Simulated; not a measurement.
Geometry optimisation: input, command and trajectory.

```yaml
crystal:
  lattice:
    - [-2.9473862833, -2.9473862833, 0.0]
    - [-2.9473862833, 2.9473862833, 0.0]
    - [1.4736931416, 1.4736931416, -3.8313351554]
  atoms:
    - { symbol: B, position: [0.8320481828, 0.5, 0.6640963655] }
    - { symbol: Al, position: [0.3320481828, 0.0, 0.6640963655] }
    - { symbol: B, position: [0.1679518172, 0.5, 0.3359036345] }
    - { symbol: Al, position: [0.6679518172, 0.0, 0.3359036345] }
    - { symbol: Ru, position: [0.5, 0.5, 0.0] }
    - { symbol: Ru, position: [0.0, 0.0, 0.0] }
basis:
  ecutwfc: 420
kpoints:
  mp_grid: { grid: [10, 8, 10] }
hamiltonian:
  xc: pbe
scf:
  occupations: { method: gaussian, width: 0.1 }
output:
  forces: true
  stress: true
  eigenvalues: true
relax:
  adjacent_minimum: "off"
  f_tol: 0.015
  max_steps: 60
  cell: { stress_tol: 0.15 }
```

```bash
dft run input.yaml --threads 1 --pin off --max-ram 2560MiB --backend cpu --events-out ev --progress --plain --runs-dir out
```

These are results of DFT PBE, scalar-relativistic, plane waves, PAW, not measurements.

Of 9 frames 9 are shown, positions in Å and forces in eV/Å; the SCF threshold varies from step to step. Steps run on the plane waves of an earlier cell, with a Pulay correction in the pressure. The basis is chosen afresh for the last frame, the zero of the energies, and at times for earlier ones too; energy and pressure step there, also at an unchanged geometry.

```xyz
6
Lattice="-2.9474 -2.9474 0.0000 -2.9474 2.9474 0.0000 1.4737 1.4737 -3.8313" Properties=species:S:1:pos:R:3:forces:R:3 pbc="T T T" step=1 free_energy_over_end_meV_per_atom=37.73 pressure_GPa=4.31
B    -2.9474    0.0000   -2.5444    0.0000    0.0000   -0.3734
Al    0.0000    0.0000   -2.5444    0.0000    0.0000    0.5915
B    -1.4737    1.4737   -1.2870    0.0000    0.0000    0.3734
Al   -1.4737   -1.4737   -1.2870    0.0000    0.0000   -0.5915
Ru   -2.9474    0.0000    0.0000    0.0000    0.0000    0.0000
Ru    0.0000    0.0000    0.0000    0.0000    0.0000    0.0000
6
Lattice="-3.0170 -3.0170 0.0000 -2.9129 2.9129 0.0000 1.5085 1.5085 -3.8475" Properties=species:S:1:pos:R:3:forces:R:3 pbc="T T T" step=2 free_energy_over_end_meV_per_atom=13.02 pressure_GPa=0.55
B    -2.9649   -0.0520   -2.6006    0.0000    0.0000   -0.2680
Al    0.0000    0.0000   -2.5336    0.0000    0.0000    0.3215
B    -1.4564    1.4564   -1.2469    0.0000    0.0000    0.2680
Al   -1.5085   -1.5085   -1.3139    0.0000    0.0000   -0.3215
Ru   -2.9649   -0.0520    0.0000    0.0000    0.0000    0.0000
Ru    0.0000    0.0000    0.0000    0.0000    0.0000    0.0000
6
Lattice="-3.0603 -3.0603 0.0000 -2.8245 2.8245 0.0000 1.5302 1.5302 -3.8863" Properties=species:S:1:pos:R:3:forces:R:3 pbc="T T T" step=3 free_energy_over_end_meV_per_atom=2.22 pressure_GPa=3.35
B    -2.9424   -0.1179   -2.7257    0.0000    0.0000    0.0124
Al    0.0000    0.0000   -2.5276    0.0000    0.0000    0.1180
B    -1.4123    1.4123   -1.1606    0.0000    0.0000   -0.0124
Al   -1.5302   -1.5302   -1.3587    0.0000    0.0000   -0.1180
Ru   -2.9424   -0.1179    0.0000    0.0000    0.0000    0.0000
Ru    0.0000    0.0000    0.0000    0.0000    0.0000    0.0000
6
Lattice="-3.0633 -3.0633 0.0000 -2.8460 2.8460 0.0000 1.5317 1.5317 -3.9388" Properties=species:S:1:pos:R:3:forces:R:3 pbc="T T T" step=4 free_energy_over_end_meV_per_atom=1.05 pressure_GPa=-1.28
B    -2.9547   -0.1086   -2.7863    0.0000    0.0000   -0.0490
Al    0.0000    0.0000   -2.5603    0.0000    0.0000    0.0131
B    -1.4230    1.4230   -1.1525    0.0000    0.0000    0.0490
Al   -1.5317   -1.5317   -1.3785    0.0000    0.0000   -0.0131
Ru   -2.9547   -0.1086    0.0000    0.0000    0.0000    0.0000
Ru    0.0000    0.0000    0.0000    0.0000    0.0000    0.0000
6
Lattice="-3.0643 -3.0643 0.0000 -2.8499 2.8499 0.0000 1.5321 1.5321 -3.9095" Properties=species:S:1:pos:R:3:forces:R:3 pbc="T T T" step=5 free_energy_over_end_meV_per_atom=0.42 pressure_GPa=0.15
B    -2.9571   -0.1072   -2.7748    0.0000    0.0000    0.0303
Al    0.0000    0.0000   -2.5367    0.0000    0.0000   -0.0427
B    -1.4249    1.4249   -1.1347    0.0000    0.0000   -0.0303
Al   -1.5321   -1.5321   -1.3728    0.0000    0.0000    0.0427
Ru   -2.9571   -0.1072    0.0000    0.0000    0.0000    0.0000
Ru    0.0000    0.0000    0.0000    0.0000    0.0000    0.0000
6
Lattice="-3.0668 -3.0668 0.0000 -2.8467 2.8467 0.0000 1.5334 1.5334 -3.9103" Properties=species:S:1:pos:R:3:forces:R:3 pbc="T T T" step=6 free_energy_over_end_meV_per_atom=0.32 pressure_GPa=0.03
B    -2.9568   -0.1101   -2.7664    0.0000    0.0000    0.0109
Al    0.0000    0.0000   -2.5402    0.0000    0.0000    0.0188
B    -1.4234    1.4234   -1.1439    0.0000    0.0000   -0.0109
Al   -1.5334   -1.5334   -1.3701    0.0000    0.0000   -0.0188
Ru   -2.9568   -0.1101    0.0000    0.0000    0.0000    0.0000
Ru    0.0000    0.0000    0.0000    0.0000    0.0000    0.0000
6
Lattice="-3.0678 -3.0678 0.0000 -2.8463 2.8463 0.0000 1.5339 1.5339 -3.9079" Properties=species:S:1:pos:R:3:forces:R:3 pbc="T T T" step=7 free_energy_over_end_meV_per_atom=0.31 pressure_GPa=-0.01
B    -2.9571   -0.1108   -2.7583    0.0000    0.0000   -0.0070
Al    0.0000    0.0000   -2.5370    0.0000    0.0000   -0.0232
B    -1.4232    1.4232   -1.1496    0.0000    0.0000    0.0070
Al   -1.5339   -1.5339   -1.3709    0.0000    0.0000    0.0232
Ru   -2.9571   -0.1108    0.0000    0.0000    0.0000    0.0000
Ru    0.0000    0.0000    0.0000    0.0000    0.0000    0.0000
6
Lattice="-3.0677 -3.0677 0.0000 -2.8465 2.8465 0.0000 1.5338 1.5338 -3.9085" Properties=species:S:1:pos:R:3:forces:R:3 pbc="T T T" step=8 free_energy_over_end_meV_per_atom=0.31 pressure_GPa=-0.01
B    -2.9571   -0.1106   -2.7608    0.0000    0.0000    0.0001
Al    0.0000    0.0000   -2.5384    0.0000    0.0000    0.0002
B    -1.4233    1.4233   -1.1477    0.0000    0.0000   -0.0001
Al   -1.5338   -1.5338   -1.3701    0.0000    0.0000   -0.0002
Ru   -2.9571   -0.1106    0.0000    0.0000    0.0000    0.0000
Ru    0.0000    0.0000    0.0000    0.0000    0.0000    0.0000
6
Lattice="-3.0677 -3.0677 0.0000 -2.8465 2.8465 0.0000 1.5338 1.5338 -3.9085" Properties=species:S:1:pos:R:3:forces:R:3 pbc="T T T" step=9 free_energy_over_end_meV_per_atom=0.00 pressure_GPa=0.03
B    -2.9571   -0.1106   -2.7608    0.0000    0.0000   -0.0001
Al    0.0000    0.0000   -2.5384    0.0000    0.0000    0.0009
B    -1.4233    1.4233   -1.1477    0.0000    0.0000    0.0001
Al   -1.5338   -1.5338   -1.3701    0.0000    0.0000   -0.0009
Ru   -2.9571   -0.1106    0.0000    0.0000    0.0000    0.0000
Ru    0.0000    0.0000    0.0000    0.0000    0.0000    0.0000
```

Time: 2.8 min on 1 thread of Arm Neoverse V1, with other jobs on the host, peak memory 0.56 GiB.